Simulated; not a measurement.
A run. Input:

Input:
```yaml
crystal:
  lattice:
    - [3.7308985295, 2.1540352703, 2.4806389727]
    - [-3.7308985295, 2.1540352703, 2.4806389727]
    - [0.0, -4.3080705406, 2.4806389727]
  atoms:
    - { symbol: Rb, position: [0.0, 0.0, 0.0] }
    - { symbol: Cr, position: [0.5, 0.5, 0.5] }
    - { symbol: F, position: [0.6966132095, 0.7938797689, 0.4205082677] }
    - { symbol: F, position: [0.3033867905, 0.2061202311, 0.5794917323] }
    - { symbol: F, position: [0.4205082677, 0.6966132095, 0.7938797689] }
    - { symbol: F, position: [0.5794917323, 0.3033867905, 0.2061202311] }
    - { symbol: F, position: [0.7938797689, 0.4205082677, 0.6966132095] }
    - { symbol: F, position: [0.2061202311, 0.5794917323, 0.3033867905] }
kpoints:
  mp_grid: { grid: [6, 6, 6] }
  band_path:
    path:
      - [[0.0, 0.0, 0.0], [0.5, 0.0, 0.0], [0.5, -0.5, 0.5], [0.3877063523, -0.6122936477, 0.3877063523]]  # Γ-L-T-P_0
      - [[0.3877063523, 0.3877063523, 0.3877063523], [0.0, 0.0, 0.0], [0.5, -0.5, 0.0]]  # P_2-Γ-F
      - [VBM, CBM]
    npoints: 22
hamiltonian:
  xc: r2scan
  pseudopotentials: { kind: paw }
magnetization: { spin_polarized: true }
scf:
  n_extra_bands: 16
  convergence: { dr2_threshold: 0.0000000001 }
  occupations: { method: gaussian, width: 0.02 }
checkpoint: { write: static.run }
output:
  forces: true
  stress: true
  eigenvalues: true
  cutoff_correction: 700 eV
  dos:
    e_range: [-15.0, 12.0]
    de: 0.05
    nscf_kmesh: { grid: [9, 9, 9] }
    projected: { site_lists: { cell: [Cr, F, Rb] } }
```

Output (shortened):

```
Pseudopotential: Rb, paw, valence charge 9
Pseudopotential: Cr, paw, valence charge 14
Pseudopotential: F, paw, valence charge 7
Functional definition: r2SCAN
Crystal: 8 atoms, lattice volume = 119.614 Å³
Basis set: ecut = 500 eV, 3009 PW (Γ), exchange–correlation on 160×160×160 points (64 copies of the dense FFT grid, shifted against one another)
Bands: 49, of which v1, the nominal top of the filled ones, is band 33 counted from 1 (32 counted from 0)
Symmetry: 6 space group operations
Space group: R-3 (ITA 148), of the structure as read, at distance tolerance 4.9e-5 Å
k-points: 40 of 216
SCF iter   1: F=—  HF=-11525.419896 eV  |F-HF|=—  |Δ(HF+E_count)|=         —  Δρ=3.83e-2 (↑3.83e-2 ↓3.19e-2)  dr2=5.47e0  dr2_τ=4.97e-2  dr2_m=1.46e-1  M=1.000 μB ∫|m|=1.103 μB  β_m=1.00  ethr=3.10e-3  ⟨swp⟩=6.5  Hψ=17214  notcnv=0  defer=257
Mixer restart at iter 1: flushing history
preconditioner: auto → Kerker (q_TF=auto, 2.465 Å⁻¹)
spin=Collinear: Kerker preconditioning applied to the charge; magnetization (m = ρ↑ − ρ↓) channel mixes plain (no charge-response kernel on spin).
SCF iter   2: F=—  HF=-11524.473927 eV  |F-HF|=—  |Δ(HF+E_count)|=   9.46e-1  Δρ=2.46e-2 (↑2.46e-2 ↓1.95e-2)  dr2=2.86e0  dr2_τ=2.71e-2  dr2_m=5.81e-2  M=1.000 μB ∫|m|=1.179 μB  β_m=1.00  ethr=3.10e-3  ⟨swp⟩=2.0  Hψ=5068  notcnv=0  defer=784  κ⁻¹=1.0e0(r=1)
SCF iter   3: F=—  HF=-11524.035326 eV  |F-HF|=—  |Δ(HF+E_count)|=   4.39e-1  Δρ=1.44e-2 (↑1.37e-2 ↓1.44e-2)  dr2=1.76e0  dr2_τ=7.16e-3  dr2_m=2.72e-3  M=1.000 μB ∫|m|=1.181 μB  β_m=1.00  ethr=3.10e-3  ⟨swp⟩=2.3  Hψ=5655  notcnv=0  defer=782  κ⁻¹=1.3e-1(r=2)
SCF iter   4: F=—  HF=-11523.865301 eV  |F-HF|=—  |Δ(HF+E_count)|=   1.70e-1  Δρ=8.78e-3 (↑8.37e-3 ↓8.78e-3)  dr2=9.35e-1  dr2_τ=1.51e-3  dr2_m=2.12e-3  M=1.000 μB ∫|m|=1.188 μB  β_m=1.00  ethr=2.70e-3  ⟨swp⟩=2.3  Hψ=4796  notcnv=0  defer=814  κ⁻¹=6.3e-2(r=3)
SCF iter   5: F=—  HF=-11523.457584 eV  |F-HF|=—  |Δ(HF+E_count)|=   4.08e-1  Δρ=6.14e-3 (↑5.36e-3 ↓6.14e-3)  dr2=2.57e-1  dr2_τ=2.12e-3  dr2_m=1.62e-3  M=1.000 μB ∫|m|=1.222 μB  β_m=1.00  ethr=1.44e-3  ⟨swp⟩=2.1  Hψ=6868  notcnv=0  defer=960  κ⁻¹=8.3e-3(r=4)
SCF iter   6: F=—  HF=-11523.442837 eV  |F-HF|=—  |Δ(HF+E_count)|=         —  Δρ=4.36e-3 (↑4.36e-3 ↓4.28e-3)  dr2=1.29e-1  dr2_τ=9.12e-4  dr2_m=5.52e-4  M=1.000 μB ∫|m|=1.230 μB  β_m=1.00  ethr=3.95e-4  ⟨swp⟩=2.0  Hψ=4688  notcnv=0  defer=960
Mixer restart at iter 6: flushing history
SCF iter   7: F=—  HF=-11523.458121 eV  |F-HF|=—  |Δ(HF+E_count)|=   1.53e-2  Δρ=3.50e-3 (↑3.48e-3 ↓3.50e-3)  dr2=9.70e-2  dr2_τ=6.08e-4  dr2_m=6.32e-6  M=1.000 μB ∫|m|=1.228 μB  β_m=1.00  ethr=1.98e-4  ⟨swp⟩=2.0  Hψ=4288  notcnv=0  defer=960  κ⁻¹=1.0e0(r=1)
SCF iter   8: F=—  HF=-11523.479969 eV  |F-HF|=—  |Δ(HF+E_count)|=   2.18e-2  Δρ=1.52e-3 (↑1.52e-3 ↓1.40e-3)  dr2=1.97e-2  dr2_τ=1.17e-4  dr2_m=5.86e-5  M=1.000 μB ∫|m|=1.231 μB  β_m=1.00  ethr=1.49e-4  ⟨swp⟩=2.0  Hψ=6840  notcnv=0  defer=960  κ⁻¹=9.3e-3(r=2)
Mixer restart at iter 15: flushing history
Mixer restart at iter 18: flushing history
SCF iter  32: F=-11523.477260 eV  HF=-11523.477260 eV  |F-HF|=1.09e-11  |Δ(HF+E_count)|=  2.18e-11  Δρ=4.73e-8 (↑4.73e-8 ↓4.73e-8)  dr2=1.28e-11  dr2_τ=7.60e-14  dr2_m=1.04e-14  M=1.000 μB ∫|m|=1.229 μB  ethr=1.00e-12  ⟨swp⟩=8.5  Hψ=18146  notcnv=0
SCF 1 converged in 32 iterations: F = -11523.477260 eV  dr2 = 1.28e-11
Crystal: 8 atoms, lattice volume = 119.614 Å³
Symmetry: 2 space group operations
k-points: 112 of 216
This step starts from the density that it was given
iter 1 solved again at ethr=1.00e-12 eV; its pass at ethr=1.54e-6 eV (dr2=1.57e-11 eV) is discarded
SCF iter   1: F=—  HF=-11523.477260 eV  |F-HF|=—  |Δ(HF+E_count)|=         —  Δρ=7.97e-8 (↑7.97e-8 ↓5.77e-8)  dr2=1.57e-11  dr2_τ=1.98e-13  dr2_m=8.96e-13  M=1.000 μB ∫|m|=1.229 μB  ethr=1.00e-12  ⟨swp⟩=1.0  Hψ=43006  notcnv=0
preconditioner: auto → Resta (q_TF=auto, 2.465 Å⁻¹)
spin=Collinear: Resta preconditioning applied to the charge; magnetization (m = ρ↑ − ρ↓) channel mixes plain (no charge-response kernel on spin).
SCF iter   2: F=—  HF=-11523.517840 eV  |F-HF|=—  |Δ(HF+E_count)|=   4.06e-2  Δρ=7.70e-3 (↑7.70e-3 ↓6.56e-3)  dr2=2.04e-1  dr2_τ=2.96e-3  dr2_m=1.71e-3  M=1.000 μB ∫|m|=1.229 μB  ethr=1.54e-6  ⟨swp⟩=1.0  Hψ=50838  notcnv=0
SCF iter   3: F=—  HF=-11523.476289 eV  |F-HF|=—  |Δ(HF+E_count)|=   4.16e-2  Δρ=4.79e-4 (↑4.79e-4 ↓4.08e-4)  dr2=4.54e-4  dr2_τ=6.81e-6  dr2_m=4.15e-5  M=1.000 μB ∫|m|=1.228 μB  ethr=1.54e-6  ⟨swp⟩=1.0  Hψ=31153  notcnv=0
SCF iter   4: F=—  HF=-11523.477255 eV  |F-HF|=—  |Δ(HF+E_count)|=   9.66e-4  Δρ=3.34e-5 (↑3.34e-5 ↓1.83e-5)  dr2=1.06e-6  dr2_τ=5.05e-8  dr2_m=1.96e-7  M=1.000 μB ∫|m|=1.229 μB  ethr=9.15e-7  ⟨swp⟩=1.0  Hψ=25655  notcnv=0
an SCF along what the orbitals of the run's state read of its open shells (or to have them read …
Stability not checked (another_mixer)
NSCF: frozen V_eff on 40 k-points
NSCF: frozen V_eff on 40 k-points
NSCF: frozen V_eff on 40 k-points
NSCF: frozen V_eff on 40 k-points
NSCF: frozen V_eff on 40 k-points
NSCF: frozen V_eff on 23 k-points
NSCF: frozen V_eff on 3 k-points
NSCF: frozen V_eff on 9 k-points
NSCF: frozen V_eff on 9 k-points
NSCF: frozen V_eff on 16 k-points
NSCF: frozen V_eff on 1 k-points
NSCF: frozen V_eff on 135 k-points
NSCF: frozen V_eff on 125 k-points
SCF converged after 32 iterations
Magnetization: 1.0000 μB (33.0000 up, 32.0000 down)
Absolute magnetization: 1.2408 μB (∫|ρ↑−ρ↓|, with the PAW one-centre terms)
Spin contamination: 0.0156 ħ² per cell (⟨S²⟩ above its minimum at these occupations)
Per-site moments (μB) at R_I (Å): [(0.0005276488146648072, 1.2127184979618444), (0.8481686479307073, 0.7295947665131354), (-0.0019685640466696416, 0.7295947665131355), (-0.0019685640466696967, 0.7295947665131354), (-0.0019685640466696854, 0.7295947665131354), …
Free energy (F): -11523.477260 eV
Harris-Foulkes:  -11523.477260 eV  (|F-HF|=1.09e-11)
Internal energy: -11523.477260 eV  (E = F + TS)
E sigma→0 (E₀):  -11523.477260 eV
Estimated correction to a cutoff of 700 eV: -0.044721 eV
Fermi energy:    1.873437 eV
--- Per-component energies (eV) ---
  E_band       = -817.874040
  E_kinetic    = 1773.116034
  E_local      = -7353.827187  (includes V_loc(G=0)·N_el)
  E_nonlocal   = 679.498531
  E_hartree    = 2870.202029
  E_xc         = -735.440063
  E_vxc        = -1045.495550  (∫ρ·V_xc dr)
  E_paw        = -5045.679745  (= ΣΔE_a)
  E_vpaw       = -684.191466  (= ΣTr[D̂ρ^β])
  E_aug_tail   = 0.006378  (compensation charges beyond the density's cutoff)
  E_vtau       = 72.615315  (kinetic-family band-sum trace: ∫τ·v_τ [+ j·A + Jᵃ·Aᵃ] dr)
  E_ewald      = -3710.745633
  E_core_change = -0.607604  (= ΣΔE_core)
  E_smearing   =  0.000000  (= −TS)
  E_closure    = 0.000000  (closes the sum)
  Σ components = -11523.477260   (vs F -11523.477260, Δ=0.00e0)
  [band-id]    e_kinetic+e_local+e_nonlocal+2·e_hartree+e_vxc+e_vpaw+e_augmentation_tail+e_vtau = -817.873888   (vs E_band -817.874040, Δ=1.52e-4)
--- Forces (eV/Å), atoms counted from 1 ---
  atom   1  Rb     0.00000000     0.00000000     0.00000000
  atom   2  Cr     0.00000000     0.00000000     0.00000000
  atom   3  F     -0.00070873     0.00010935     0.00022805
  atom   4  F      0.00070873    -0.00010935    -0.00022805
  atom   5  F      0.00025967    -0.00066845     0.00022805
  atom   6  F     -0.00025967     0.00066845    -0.00022805
  atom   7  F      0.00044906     0.00055910     0.00022805
  atom   8  F     -0.00044906    -0.00055910    -0.00022805
  max |Σ_I F_I| component: 1.19e-18 eV/Å
--- Stress (GPa, compression-positive) ---
       -0.008024       0.000000       0.000000
        0.000000      -0.008024       0.000000
        0.000000       0.000000      -0.005658
  P = ⅓ Tr σ = -0.0072 GPa (-0.072 kbar)
--- Band table (eV; the first three rows and the last of 80) ---
  k-point 0 ↑: bands = ["-75.1657", "-45.3462", "-45.3462", "-45.0915", "-22.4470", "-21.8595", "-21.3598", "-21.3598", "-21.1391", "-21.1391", "-21.1049", "-5.9087", "-5.8991", "-5.8991", "-4.0899", "-4.0899", "-3.5504", "-3.3572", "-3.3572", "-3.3280", …
  k-point 1 ↑: bands = ["-75.1657", "-45.3463", "-45.3462", "-45.0915", "-22.4238", "-21.8774", "-21.3658", "-21.3584", "-21.1493", "-21.1308", "-21.1068", "-5.9350", "-5.9164", "-5.9075", "-4.0614", "-4.0359", "-3.4966", "-3.3791", "-3.3104", "-3.2796", …
  k-point 2 ↑: bands = ["-75.1657", "-45.3463", "-45.3462", "-45.0915", "-22.3707", "-21.9210", "-21.3747", "-21.3536", "-21.1747", "-21.1176", "-21.1057", "-5.9928", "-5.9424", "-5.9242", "-4.0021", "-3.9367", "-3.4195", "-3.3974", "-3.2163", "-3.1021", …
  k-point 39 ↓: bands = ["-73.7984", "-44.2895", "-44.2895", "-43.0627", "-22.2974", "-21.8279", "-21.4112", "-21.4112", "-21.1639", "-21.1525", "-21.1525", "-6.0832", "-6.0014", "-6.0014", "-3.7212", "-3.7212", "-3.1840", "-2.8027", "-2.8027", "-2.7248", …
```

Cost: roughly 15 core-minutes on shared cores.

The workflow started from a Materials Project entry (that database holds measured and hypothetical structures alike); the Crystallography Open Database copy checked does not list it. Whether it is the stable phase at ambient conditions was not checked. Symmetry was held in the r²SCAN relaxation; its stability against distortions is not shown here. The run started spin-polarised, from site moments that are left out of the input shown. Spin order of the final state: ferromagnetic, the only order run, not a proven ground state. The cell computed holds one magnetic atom, so no antiferromagnetic order was within reach. Other orbital occupations within this spin state were not tried. No Hubbard U is applied. Spin–orbit coupling is left out wherever it is not named.

Potentials: the later of the program's two PAW sets.

The program is a plane-wave DFT code.
